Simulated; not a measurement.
Theory: DFT PBE, scalar-relativistic, plane waves, PAW. Settings: cutoff 420 eV, Γ-centred meshes spaced at most about 0.3 Å⁻¹, and about 0.25 Å⁻¹ or finer for metals (2π included), Gaussian smearing. No spin polarisation.

All energies are static (0 K, no zero-point motion).

Question: Order these relaxed structures of MgSiN by energy, lowest first, with the energy over the lowest of them.
A.

```cif
data_structure
_symmetry_space_group_name_H-M 'P4/mmm'
_symmetry_Int_Tables_number 123
_cell_length_a 2.7296
_cell_length_b 2.7296
_cell_length_c 6.0136
_cell_angle_alpha 90.000
_cell_angle_beta 90.000
_cell_angle_gamma 90.000
_cell_volume 44.81
loop_
_atom_site_label
_atom_site_type_symbol
_atom_site_symmetry_multiplicity
_atom_site_Wyckoff_symbol
_atom_site_fract_x
_atom_site_fract_y
_atom_site_fract_z
_atom_site_occupancy
Mg1 Mg 1 d 0.50000 0.50000 0.50000 1
Si1 Si 1 c 0.50000 0.50000 0.00000 1
N1 N 1 a 0.00000 0.00000 0.00000 1
```

B.

```cif
data_structure
_symmetry_space_group_name_H-M 'P4/nmm:1'
_symmetry_Int_Tables_number 129
_cell_length_a 3.4249
_cell_length_b 3.4249
_cell_length_c 7.6169
_cell_angle_alpha 90.000
_cell_angle_beta 90.000
_cell_angle_gamma 90.000
_cell_volume 89.34
loop_
_atom_site_label
_atom_site_type_symbol
_atom_site_symmetry_multiplicity
_atom_site_Wyckoff_symbol
_atom_site_fract_x
_atom_site_fract_y
_atom_site_fract_z
_atom_site_occupancy
Mg1 Mg 2 c 0.50000 0.00000 0.15759 1
Si1 Si 2 c 0.50000 0.00000 0.53362 1
N1 N 2 a 0.50000 0.50000 0.00000 1
```

C.

```cif
data_structure
_symmetry_space_group_name_H-M 'Pmmn:1'
_symmetry_Int_Tables_number 59
_cell_length_a 2.9638
_cell_length_b 3.8113
_cell_length_c 8.5427
_cell_angle_alpha 90.000
_cell_angle_beta 90.000
_cell_angle_gamma 90.000
_cell_volume 96.50
loop_
_atom_site_label
_atom_site_type_symbol
_atom_site_symmetry_multiplicity
_atom_site_Wyckoff_symbol
_atom_site_fract_x
_atom_site_fract_y
_atom_site_fract_z
_atom_site_occupancy
Mg1 Mg 2 a 0.50000 0.50000 0.87362 1
Si1 Si 2 b 0.00000 0.50000 0.58322 1
N1 N 2 a 0.50000 0.50000 0.45790 1
```

Answer: C (0 meV/atom), A (549 meV/atom), B (668 meV/atom). Forms: C Pmmn; A P4/mmm; B P4/nmm. B holds Si–Si nets (shortest 2.48 Å) (bonds between like non-metal atoms; other contacts aren't counted). All come from invented guesses. The lowest form computed isn't among them: it has space group P4/mmm (No. 123), 12.0 Å³/atom and lies 82 meV/atom below the best shown.

In P4/mmm an odd number of electrons in the primitive cell allows no gap without spin; a larger cell or a magnetic state could open one. Cells relaxed within their symmetry can be saddle points. Some types were kept out of the candidates beforehand, so the set may lack a known form.
